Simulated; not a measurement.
# A decomposition energy, worked out: AlIn3N4

All numbers below come from DFT PBE, scalar-relativistic, plane waves, PAW. Settings: cutoff 420 eV, Γ-centred meshes spaced at most about 0.3 Å⁻¹ (2π included), Gaussian smearing. No spin polarisation.

Formation energies are uncorrected and refer to the elements' standard structures at the same level (N₂ as a molecule).

All energies are static (0 K, no zero-point motion).

A trial structure of AlIn3N4 (reached from: Al and In ordered on rock salt sites; relaxed: space group Cmmm (No. 65), a = 6.464 Å, b = 9.150 Å, c = 3.234 Å) has a formation energy of 0.085 eV/atom. At its composition the lowest mixture among the elements and 5 reference phases computed alike (others may be missing) consists of these:

| phase | source | ΔE_f (eV/atom) |
| --- | --- | --- |
| In (solid) | element | -0.002 |
| N2 (gas) | element | 0.000 |
| AlN (P6_3mc) | COD | -1.368 |

The lowest database cell of In (-0.002) lies slightly below the reference, hence the non-zero entry.

Question: Write the balanced decomposition and find its energy per atom, per formula unit and per mole of formula units.

Answer: Balancing Al, In and N gives 2 AlIn3N4 → 6 In + 3 N2 + 2 AlN. The left side holds 16 atoms, and the products take 6/16 (In), 6/16 (N2) and 4/16 (AlN) of them. The mixture therefore lies at 6/16 × (-0.002) + 6/16 × (0.000) + 4/16 × (-1.368) = -0.343 eV/atom. The reaction energy is -0.343 − (0.085) = -0.428 eV/atom. Times 8 atoms that is -3.424 eV per AlIn3N4, and times 96.485 it is -330 kJ per mole of AlIn3N4. Decomposition is downhill, so the trial structure is unstable against this mixture. Entropy of the gas would favour the products further at finite temperature.
